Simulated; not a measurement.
Simulated powder pattern, Cu Kα, λ = 1.54184 Å (kinematic, ideal powder, no thermal factors, no anomalous dispersion; the 30 strongest lines at most, above 1 %, up to 2θ = 90°):

```tsv
2θ (°)	d (Å)	I/Imax (%)
18.53	4.787	53
26.26	3.393	91
36.34	2.472	100
36.38	2.469	30
37.39	2.405	39
37.58	2.394	24
41.09	2.197	5.1
42.04	2.149	9.6
42.17	2.143	10
49.50	1.841	3.8
53.16	1.723	21
53.27	1.720	9.5
54.05	1.697	2.5
60.93	1.521	5.6
61.20	1.515	18
63.64	1.462	7.1
64.68	1.441	14
66.75	1.401	23
67.04	1.396	10
69.95	1.345	5.8
70.20	1.341	11
70.87	1.330	5.7
71.07	1.326	8.3
77.16	1.236	7.9
77.28	1.235	3.4
79.21	1.209	5.8
79.36	1.207	15
79.73	1.203	3.9
80.28	1.196	4.0
85.93	1.131	4.6
```

The pattern belongs to a structure relaxed with DFT-LDA with PAW potentials.

Question: Which compound is it?
A) GaN, rock salt
B) GaSb, Immm (Ga on 2c, Sb on 2a)
C) SiNF, Pmn2_1 (Si on 2a, N on 2a, F on 2a)
D) ZnSnN2, R-3m (Sn on 3a, Zn on 3b, N on 6c)

Answer: C, SiNF, Pmn2_1 (Si on 2a, N on 2a, F on 2a)

Question: Give the lattice parameters.

Answer: a = 2.882 Å, b = 4.787 Å, c = 4.811 Å.

The start of the workflow was typed in or built on a structure type; neither database checked (COD, Materials Project) lists it. Whether it is the stable phase at ambient conditions was not checked. Symmetry was held in the LDA relaxation; whether a distortion lowers the energy is not shown. The volume moved by -42 % from the start of the relaxation. A crystal of weakly bound layers computed without a dispersion correction: the cell and the soft elastic constants depend strongly on that.

Potentials: the earlier of the program's two PAW sets. The files were generated under PBE; for other functionals the program regenerates the frozen cores, and for LDA and PBEsol the local potential too.
